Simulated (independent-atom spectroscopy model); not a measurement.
Model calculation of the refractive index n = 1 − δ + i β from Henke atomic scattering factors, independent atoms; the tables cover 30 eV to 30 keV.

The intended calculation: Mg₂ZnP₂, density 3.2 g/cm³, photon energy 2293.2 eV.

Task: This was typed. What does the program do?

```yaml
formula: Mg2ZnP2
density: 3.2   # g/cm3
photon_energy: 5   # eV
```

Result: It refuses the input: photon energy outside the tables. The typed 5 eV is below 30 eV. The sound input gives δ = 1.147e-04 and β = 2.501e-05.
